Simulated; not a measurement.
Phonons of a relaxed structure of Hf by density-functional perturbation theory (low response-accuracy setting, no LO–TO term) at Γ and zone-boundary points with q components 0 or ½ of the primitive reciprocal vectors. All values below come from r2SCAN (plane waves to 500 eV, PAW, scalar-relativistic). Γ-centred k-mesh 14×14×8, Fermi–Dirac smearing 0.05 eV. The values are rounded to 5 cm⁻¹; in metals and narrow-gap cells they move by 10 % and more with mesh and smearing.

```xyz
2
Lattice="3.1979 0.0000 0.0000 -1.5990 2.7695 0.0000 0.0000 0.0000 5.0473" Properties=species:S:1:pos:R:3 pbc="T T T"
Hf     0.0000     1.8463     3.7855
Hf     1.5990     0.9232     1.2618
```

Space group P6₃/mmc (No. 194), hcp (Mg type).

**Question.** Is this structure dynamically stable at those wavevectors?

**Answer.** No instability shows at these points (nothing beyond 15i cm⁻¹, the threshold used here). Other wavevectors were not sampled, so this does not prove stability.

**Question.** Give the phonon wavenumbers.

**Answer.** 
```json
[
 {"q": "Γ", "wavenumbers (cm⁻¹; i marks imaginary)": "0 (×3), 85 (×2), 95"},
 {"q": "M (½, 0, 0)", "wavenumbers (cm⁻¹; i marks imaginary)": "70, 75, 120, 125, 135, 140"},
 {"q": "A (0, 0, ½)", "wavenumbers (cm⁻¹; i marks imaginary)": "60 (×4), 110 (×2)"},
 {"q": "L (½, 0, ½)", "wavenumbers (cm⁻¹; i marks imaginary)": "105 (×4), 160 (×2)"}
]
```

No spin polarisation in the result.
